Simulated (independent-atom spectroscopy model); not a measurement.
## Data sheet for Er₂CdS₄ from an independent-atom model

Density 5.587 g/cm³ (from a cell in the Crystallography Open Database); formula mass 575 g/mol; mass fractions Er 58.2 %, Cd 19.5 %, S 22.3 %.

**X-ray optical constants.** With n = 1 − δ + iβ, δ and β are computed by summing Henke factors over the formula unit; they are rough near edges. The attenuation length counts photoabsorption alone, and no critical angle is given where β exceeds 0.3 δ.

| hν (eV) | δ | β | attenuation length (μm) | critical angle (°) |
| --- | --- | --- | --- | --- |
| 77 | 3.662e-02 | 2.657e-02 | 0.0482 | – |
| 91.84 | 2.857e-02 | 1.879e-02 | 0.0572 | – |
| 208 | 7.256e-03 | 7.688e-03 | 0.0617 | – |
| 524.9 | 2.093e-03 | 1.238e-03 | 0.152 | – |
| 929.7 | 8.209e-04 | 2.590e-04 | 0.410 | – |
| 1486.7 | 2.995e-04 | 1.659e-04 | 0.400 | – |
| 1740 | 2.561e-04 | 9.699e-05 | 0.585 | – |
| 3800 | 6.405e-05 | 1.336e-05 | 1.94 | 0.648 |
| 5580 | 3.104e-05 | 3.567e-06 | 4.96 | 0.451 |
| 8047.8 | 1.435e-05 | 9.420e-07 | 13.0 | 0.307 |
| 17479.3 | 3.266e-06 | 1.569e-07 | 36.0 | 0.146 |

The total electron density is 1.45 per Å³.

**Photoelectron survey.** Simulated survey. Each area is atoms × Dirac-Hartree-Slater cross section × dipole angular factor (unpolarised light) × TPP-2M mean free path, with flat transmission and tabulated elemental binding energies, so there are no chemical shifts. The TPP-2M gap parameter is set to 0, which shortens the paths if the solid is an insulator. Listed are full shells bound by more than 14 eV, with kinetic energy above 150 eV and area above 1 % of the strongest (a doublet is listed only if both partners pass the cuts on binding and kinetic energy, and then whole if its stronger partner passes 1 %); Auger lines and the 2s levels of N, O and F are left out, and shallow levels are bands in real solids.

Conditions: photon energy 1486.7 eV, 60° between source and analyser.

Peaks as binding energy (eV) (assignment, relative intensity): 24.7 (Er 5p3/2, 5.1), 31.4 (Er 5p1/2, 2.4), 50.6 (Er 5s, 2.6), 63.9 (Cd 4p, 9.7), 109.8 (Cd 4s, 3.0), 162.5 (S 2p3/2, 17.4), 163.6 (S 2p1/2, 8.9), 167.6 (Er 4d, 100.0), 230.9 (S 2s, 23.1), 320.2 (Er 4p3/2, 32.8), 366.2 (Er 4p1/2, 14.2), 405.2 (Cd 3d5/2, 40.1), 411.9 (Cd 3d3/2, 27.6), 449.8 (Er 4s, 11.6), 618.4 (Cd 3p3/2, 25.4), 652.6 (Cd 3p1/2, 12.2), 772.0 (Cd 3s, 8.2).

**X-ray fluorescence.** Simulated primary fluorescence of a thick homogeneous sample (Sherman equation, xraylib cascade cross sections); no secondary enhancement or detector response. Only a fixed set of main lines is modelled (Kα, Kβ; from Sc Lℓ, Lη, Lα, Lβ1-4,6,15, Lγ1-3; from Gd Mα and Mβ, which are rough), and Siegbahn partners within 80 eV are merged at their weighted mean. Lines under 1 keV or 0.3 % are left out.

Conditions: 12 keV photons, incidence 60°, take-off 40° from the surface.

| energy (keV) | assignment | relative intensity | depth (μm) |
| --- | --- | --- | --- |
| 1.405 | Er Mα1,2 | 2.0 | 0.64 |
| 1.449 | Er Mβ | 0.41 | 0.35 |
| 2.307 | S Kα1,2 | 0.85 | 0.58 |
| 3.133 | Cd Lα1,2 | 1.1 | 0.91 |
| 3.317 | Cd Lβ1 | 0.54 | 1.0 |
| 6.151 | Er Lℓ | 3.5 | 3.0 |
| 6.944 | Er Lα1,2 | 100.0 | 3.8 |
| 7.058 | Er Lη | 1.7 | 3.9 |
| 7.745 | Er Lβ4 | 10.3 | 4.5 |
| 7.811 | Er Lβ1 | 72.8 | 4.6 |
| 7.909 | Er Lβ6 | 1.3 | 4.7 |
| 7.939 | Er Lβ3 | 14.6 | 4.7 |
| 8.189 | Er Lβ2,15 | 22.2 | 4.9 |
| 9.088 | Er Lγ1 | 11.1 | 3.9 |
| 9.412 | Er Lγ2,3 | 4.7 | 3.5 |

The depth is the 1/e sampling depth of each line in this geometry.
